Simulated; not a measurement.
Values for one crystal, relaxed and computed with PBEsol in a plane-wave PAW code; other levels are named.

| Property | Value |
|---|---|
| Volume per atom | 23.08 Å³ |
| Band gap | 0.71 eV (indirect) |
| Formation energy from the elements (no fitted shifts) | 0.007 eV/atom |
| Valence-band maximum | at M |
| Smallest direct gap on the standard path | 0.88 eV |
| Gap with spin–orbit coupling | 0.53 eV |
| Electron effective mass with spin–orbit coupling | 0.21 mₑ (isotropic) |

### Question
Pick the material that matches.
A) Ag3SI, anti-perovskite
B) CdS, P6_3mc (Cd on 2a, Cd on 2b, S on 2a, S on 2b)
C) Sr3SbN, anti-perovskite
D) Ag2S, Cmcm (Ag on 4b, Ag on 4c, S on 4c)

### Answer
A, Ag3SI, anti-perovskite

Space group Pm-3m (anti-perovskite). The workflow started from an entry of the Crystallography Open Database (COD), which files this formula under 2 space groups. Its standing as an ambient phase is unchecked. The cell was relaxed with PBEsol under the symmetry of its start; whether a distortion lowers the energy is not shown. No spin polarisation was allowed. The references are the lowest solids computed at this level, not always the standard phases. Scalar-relativistic: spin–orbit coupling is off unless named, which matters more the heavier the elements.

Potentials: the later of the program's two PAW sets.
